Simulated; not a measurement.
HfO₂:
```xyz
3
Lattice="0.0000 2.5005 2.5005 2.5005 0.0000 2.5005 2.5005 2.5005 0.0000" Properties=species:S:1:pos:R:3 pbc="T T T"
Hf     0.0000     0.0000     0.0000
O      1.2503     1.2503     1.2503
O      3.7508     3.7508     3.7508
```

This is the LDA-relaxed structure.

All from LDA in a plane-wave PAW code, unless another level is named. Give the electronic dielectric constant ε∞ (DFPT).

5.40.

Next, the static dielectric constant ε0 (ions relaxed, cell fixed)?

34.7.

Space group Fm-3m (fluorite). This is a known high-temperature phase of the composition, computed here at zero pressure and temperature. The LDA relaxation kept the symmetry of its start. At this level the phase is dynamically unstable (imaginary phonons). The run is not spin-polarised. Scalar-relativistic: spin–orbit coupling is off unless named, which matters more the heavier the elements.

Potentials: the later of the program's two PAW sets.
